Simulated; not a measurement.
Nb2OTe2:
```xyz
5
Lattice="4.1657 0.0000 0.0000 0.0000 4.1657 0.0000 0.0000 0.0000 34.0000" Properties=species:S:1:pos:R:3 pbc="T T F"
O      0.0000     0.0000    17.0000
Nb     2.0829     0.0000    17.0000
Nb     0.0000     2.0829    17.0000
Te     2.0829     2.0829    19.0494
Te     2.0829     2.0829    14.9506
```
Free-standing layer in the xy plane with vacuum along z and no interaction between images.

Relaxed with PBE. Special points in fractions of this cell's reciprocal vectors: M (0.500, 0.500, 0.000); Γ (0.000, 0.000, 0.000); X (0.000, 0.500, 0.000).

**Question.** List the band energies nearest the Fermi level at these points for plane-wave PAW PBE with spin–orbit coupling.

**Answer.** In eV from the Fermi level; about four levels below and three above (degenerate sets whole), none deeper than 8.9 eV; points with the same levels are listed once.

| k | below | above |
|---|---|---|
| M | -1.15 -1.15 -1.09 -1.09 | 1.11 1.11 1.44 1.44 |
| Γ | -1.15 -1.15 -0.96 -0.96 | 0.07 0.07 0.68 0.68 |
| X | -0.48 -0.48 -0.34 -0.34 | 0.23 0.23 0.65 0.65 |

Space group P4/mmm (V2Se2O-type). The layer was typed in or built on a layer type; whether it exists free-standing was not checked. The cell was relaxed with PBE under the symmetry of its start. In PBE without spin–orbit coupling this structure is dynamically unstable (an imaginary phonon at Γ). The workflow began spin-polarised and lost its moments.

Potentials: the later of the program's two PAW sets.
